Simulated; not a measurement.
Input file for the program:

Input:
```yaml
crystal:
  lattice:
    - [4.8591302817, 0.0, 0.0]
    - [0.0, 4.8591302817, 0.0]
    - [0.0, 0.0, 4.8591302817]
  atoms:  # starting moments were set by site; not listed here
    - { symbol: Tb, position: [0.5, 0.0, 0.0] }
    - { symbol: Tb, position: [0.0, 0.5, 0.0] }
    - { symbol: Tb, position: [0.0, 0.0, 0.5] }
    - { symbol: Ga, position: [0.5, 0.5, 0.5] }
    - { symbol: C, position: [0.0, 0.0, 0.0] }
kpoints:
  mp_grid: { grid: [9, 9, 9] }
hamiltonian:
  xc: r2scan
  pseudopotentials: { kind: paw }
magnetization: { spin_polarized: true }
scf:
  occupations: { method: gaussian, width: 0.05 }
relax:
  f_tol: 0.002
  max_steps: 60
  cell: { stress_tol: 0.008 }
output: { eigenvalues: true, populations: true }
```

Output (shortened):

```
Tb: projections on atomic orbitals take those of the free atom [Kr 4d10] 4f9 5s2 5p6 5d0 6s2, of charge +0.00 (hamiltonian.pseudopotentials.projection_atoms) …
Pseudopotential: Tb, paw, valence charge 19
Pseudopotential: Ga, paw, valence charge 13
Pseudopotential: C, paw, valence charge 4
Functional definition: r2SCAN
Crystal: 5 atoms, lattice volume = 114.730 Å³
Basis set: ecut = 500 eV, 2945 PW (Γ), exchange–correlation on 144×144×144 points (64 copies of the dense FFT grid, shifted against one another)
Bands: 56, of which v1, the nominal top of the filled ones, is band 37 counted from 1 (36 counted from 0)
Symmetry: 48 space group operations
Space group: Pm-3m (ITA 221), of the structure as read, at distance tolerance 4.9e-5 Å
k-points: 35 of 729
Starting moments: ... on 5 of 5 sites
Mixer restart at iter 1: flushing history
spin=Collinear: Kerker preconditioning applied to the charge; magnetization (m = ρ↑ − ρ↓) channel mixes plain (no charge-response kernel on spin).
Mixer restart at iter 6: flushing history
Mixer restart at iter 14: flushing history
Mixer restart at iter 15: flushing history
Mixer restart at iter 16: flushing history
Mixer restart at iter 19: flushing history
SCF 1 converged in 30 iterations: F = -33915.463215 eV  dr2 = 2.75e-8
relax step   1: F+E_penalty+E_count = -33915.46321471 eV  Δ(F+E_penalty+E_count) = +0.000e0 eV  max|allowed force component| = 0.0 eV/Å  Δτ_max = 0.0000 Å  P = +0.023 GPa  Ω = 114.730 Å³  (30 SCF iters, dr2 threshold 1.00e-7 eV, accepted)
Crystal: 5 atoms, lattice volume = 114.796 Å³
Starting moments: ... on 5 of 5 sites; this step starts from the density that it was given
spin=Collinear: Kerker preconditioning applied to the charge; magnetization (m = ρ↑ − ρ↓) channel mixes plain (no charge-response kernel on spin).
SCF 2 converged in 10 iterations: F = -33915.463193 eV  dr2 = 2.62e-10
relax step   2: F+E_penalty+E_count = -33915.46319301 eV  Δ(F+E_penalty+E_count) = +2.170e-5 eV  max|allowed force component| = 0.0 eV/Å  Δτ_max = 0.0000 Å  P = -0.023 GPa  Ω = 114.796 Å³  energy of the carried Pulay correction = -2.185e-5 eV  (10 SCF iters, …
Crystal: 5 atoms, lattice volume = 114.763 Å³
spin=Collinear: Kerker preconditioning applied to the charge; magnetization (m = ρ↑ − ρ↓) channel mixes plain (no charge-response kernel on spin).
SCF 3 converged in 9 iterations: F = -33915.463206 eV  dr2 = 3.10e-10
relax step   3: F+E_penalty+E_count = -33915.46320612 eV  Δ(F+E_penalty+E_count) = -1.311e-5 eV  max|allowed force component| = 0.0 eV/Å  Δτ_max = 0.0000 Å  P =  0.000 GPa  Ω = 114.763 Å³  energy of the carried Pulay correction = -1.108e-5 eV  (9 SCF iters, …
Crystal: 5 atoms, lattice volume = 114.763 Å³
spin=Collinear: Kerker preconditioning applied to the charge; magnetization (m = ρ↑ − ρ↓) channel mixes plain (no charge-response kernel on spin).
SCF 4 converged in 11 iterations: F = -33915.463215 eV  dr2 = 4.70e-13
relax step   4: F+E_penalty+E_count = -33915.46321475 eV  Δ(F+E_penalty+E_count) = -8.628e-6 eV  max|allowed force component| = 0.0 eV/Å  Δτ_max = 0.0000 Å  P = +0.000 GPa  Ω = 114.763 Å³  stress off target by 2.99e-5 GPa  SCF on the basis re-selected at this …
the relaxation's final electronic state is not compared with the one that a single-point calculation of its input finds at the relaxed geometry …
SCF converged after 11 iterations
Stability not checked (another_mixer)
Magnetization: 18.1342 μB (46.0671 up, 27.9329 down)
Absolute magnetization: 18.6623 μB (∫|ρ↑−ρ↓|, with the PAW one-centre terms)
Spin contamination: 0.0835 ħ² per cell (⟨S²⟩ above its minimum at these occupations)
Per-site moments (μB) at R_I (Å): [(5.930444336041652, 1.00229410318529), (5.9304443360416474, 1.00229410318529), (5.930444336041648, 1.00229410318529), (-0.12020101599505499, 1.4174579142112154), (-0.1280532659423804, 1.00229410318529)]
Free energy (F): -33915.463215 eV
Harris-Foulkes:  -33915.463215 eV  (|F-HF|=7.28e-12)
Internal energy: -33915.462396 eV  (E = F + TS)
E sigma→0 (E₀):  -33915.462805 eV
Entropy (-TS):   -0.000819 eV (-0.164 meV/atom)
Fermi energy:    12.094096 eV
--- Per-component energies (eV) ---
  E_band       = -80.052816
  E_kinetic    = 1269.687338
  E_local      = -10217.245717  (includes V_loc(G=0)·N_el)
  E_nonlocal   = 2416.768766
  E_hartree    = 4237.826420
  E_xc         = -655.308841
  E_vxc        = -809.042692  (∫ρ·V_xc dr)
  E_paw        = -22300.796599  (= ΣΔE_a)
  E_vpaw       = -1260.668848  (= ΣTr[D̂ρ^β])
  E_aug_tail   = -0.000037  (compensation charges beyond the density's cutoff)
  E_vtau       = 44.795577  (kinetic-family band-sum trace: ∫τ·v_τ [+ j·A + Jᵃ·Aᵃ] dr)
  E_ewald      = -8666.972360
  E_core_change = 0.578635  (= ΣΔE_core)
  E_smearing   = -0.000819  (= −TS)
  E_closure    =  0.000000  (closes the sum)
  Σ components = -33915.463215   (vs F -33915.463215, Δ=0.00e0)
--- Forces (eV/Å), atoms counted from 1 ---
  atom   1  Tb     0.00000000     0.00000000     0.00000000
  atom   2  Tb     0.00000000     0.00000000     0.00000000
  atom   3  Tb     0.00000000     0.00000000     0.00000000
  atom   4  Ga     0.00000000     0.00000000     0.00000000
  atom   5  C      0.00000000     0.00000000     0.00000000
  max |Σ_I F_I| component: 0.0 eV/Å
--- Stress (GPa, compression-positive) ---
        0.000030       0.000000       0.000000
        0.000000       0.000030       0.000000
        0.000000       0.000000       0.000030
  P = ⅓ Tr σ = 0.0000 GPa (0.000 kbar)
--- Band table (eV; the first three rows and the last of 70) ---
  k-point 0 ↑: bands = ["-35.7521", "-35.6524", "-35.6524", "-11.9685", "-11.9685", "-11.9685", "-11.5816", "-11.5816", "-11.5816", "-11.2991", "-11.2991", "-11.2991", "-1.8825", "-1.8825", "-1.8825", "-1.8791", "-1.8791", "1.3300", "5.6445", "6.9447", …
  k-point 1 ↑: bands = ["-35.7494", "-35.6551", "-35.6524", "-11.9573", "-11.9573", "-11.9533", "-11.5854", "-11.5854", "-11.5833", "-11.3243", "-11.3076", "-11.3076", "-1.8824", "-1.8820", "-1.8820", "-1.8786", "-1.8784", "1.4156", "5.7202", "6.9452", …
  k-point 2 ↑: bands = ["-35.7419", "-35.6626", "-35.6523", "-11.9261", "-11.9261", "-11.9084", "-11.5977", "-11.5977", "-11.5877", "-11.3943", "-11.3291", "-11.3291", "-1.8823", "-1.8806", "-1.8806", "-1.8775", "-1.8766", "1.6449", "5.9300", "6.9471", …
  k-point 34 ↓: bands = ["-32.4878", "-32.4839", "-32.4839", "-10.2972", "-9.7790", "-9.7754", "-9.7754", "-9.1262", "-9.1262", "-9.1218", "-8.9182", "-8.9182", "-1.8992", "-1.8992", "-1.8992", "-1.8872", "-1.8872", "3.9554", "6.5858", "8.6617", "8.6617", …
--- Relaxed structure (3 steps of the walk, 3 accepted, 1 SCFs on fresh bases) ---
  F+E_penalty+E_count = -33915.46321475 eV   max|allowed force component| = 0.0 eV/Å   (the final SCF, on the basis selected at the relaxed cell)
  cell:  # Å, volume = 114.7635 Å³
    - [4.859607773019588, 0.0, 0.0]
    - [0.0, 4.859607773019588, 0.0]
    - [0.0, 0.0, 4.859607773019588]
  atoms:
    - { symbol: Tb, position: [0.49999999999999994, 0.0, 0.0] }
    - { symbol: Tb, position: [0.0, 0.49999999999999994, 0.0] }
    - { symbol: Tb, position: [0.0, 0.0, 0.49999999999999994] }
    - { symbol: Ga, position: [0.49999999999999994, 0.49999999999999994, 0.49999999999999994] }
    - { symbol: C, position: [0.0, 8.06381855469063e-40, 0.0] }
--- Löwdin populations: 5 sites ---
  site symbol       q [e]    m [muB]
     0     Tb     18.6333     6.0714
     1     Tb     18.6333     6.0714
     2     Tb     18.6333     6.0714
     3     Ga     13.4418    -0.1498
     4      C      4.4815    -0.0582
  spilling = 0.002391 (of n_electrons = 74.000000)
```

Cost: very roughly 5 core-minutes on shared cores.

The workflow started from a Materials Project entry (that database holds measured and hypothetical structures alike); the Crystallography Open Database copy checked does not list it. Its standing as an ambient phase is unchecked. Symmetry was held in the r²SCAN relaxation; its stability against distortions is not shown here. The run started spin-polarised and ended ferromagnetic, the only order run, not a proven ground state. The 4f shell is in the valence, and the state reached may lie above the lowest one. No Hubbard U is applied. Spin–orbit coupling is left out wherever it is not named.

Potentials: the later of the program's two PAW sets.

The program is a plane-wave DFT code.
